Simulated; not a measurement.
Starting cell, TaS2 (CdI2 type):

```xyz
3
Lattice="3.3288 0.0000 0.0000 -1.6644 2.8828 0.0000 0.0000 0.0000 5.7855" Properties=species:S:1:pos:R:3 pbc="T T T"
Ta     0.0000     0.0000     0.0000
S      0.0000     1.9219     1.5448
S      1.6644     0.9609     4.2407
```

Scan: atom 3 (S, nearest neighbour Ta at 2.466 Å; its periodic images, 3.3 Å or more away, move with it) is displaced along Cartesian z, direction (0.000, 0.000, 1.000) in Cartesian axes, by s. The other atoms stay.

Computed with PBE-D3(BJ) (plane waves to 420 eV, PAW, scalar-relativistic). k mesh 13×13×7 (Γ-centred), Fermi-Dirac smearing 0.05 eV. Stress and pressure are positive under compression. With partly filled bands, energies and forces of such displacements shift with the k mesh and the smearing. F∥ is the force on the atom along that direction. Spin-orbit coupling is left out, though Ta is heavy. TaS2 is run without spin polarisation. TaS2 was relaxed with its symmetry unable to fall.

```
s (Å)   P (GPa)  F∥ (eV/Å)
------  -------  ---------
-0.490    -12.7        [?]
-0.392    -11.4      3.902
-0.294     -9.6      3.275
-0.196     -7.1        [?]
-0.098     -3.9      1.312
0.000       0.0     -0.005
0.098       [?]     -1.500
0.196       [?]     -3.145
0.294      16.3     -4.895
0.392      23.2     -6.670
0.490      30.7     -8.299
```

**Question.** Complete the blanks.

**Answer.** 
- -0.490, F∥ (eV/Å): 4.305
- -0.196, F∥ (eV/Å): 2.412
- 0.098, P (GPa): 4.7
- 0.196, P (GPa): 10.1

(For displaced atoms, the force is minus the slope of the energy, and its curvature is a force constant, which sets phonon frequencies.)
